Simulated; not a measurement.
PbF$_{2}$ (fluorite, Fm-3m) at seven volumes, DFT-PBE with PAW potentials, scaled uniformly. One row is withheld.

```csv
V (Å³/atom),P (GPa),gap on the k-mesh (eV)
16.386,7.87,4.40
16.926,4.78,4.41
17.466,2.18,4.42
18.006,0.00,4.42
18.546,-1.83,4.41
19.087,-3.37,4.38
19.627,?,?
```

Fit the shown pressures and predict the withheld one.

P = (3/2)B₀(x^(7/2) − x^(5/2))[1 + (3/4)(B′ − 4)(x − 1)] with x = (V₀/V)^(2/3). Least squares on the six rows gives V₀ = 18.006 Å³/atom, B₀ = 66.5 GPa, B′ = 4.80. At V = 19.627, x = 0.9442 and P = -4.66 GPa. The run itself gave -4.67 GPa.

Do the same for the gap.

A parabola in y = ln(V/V₀) gives E_g = 4.42 + (-0.3)y + (-5)y² eV; at y = 0.0862 that is 4.35 eV. The run gave 4.35 eV.

The PBE relaxation kept the symmetry of its start. Spin–orbit coupling is left out wherever it is not named.

Potentials: the later of the program's two PAW sets.
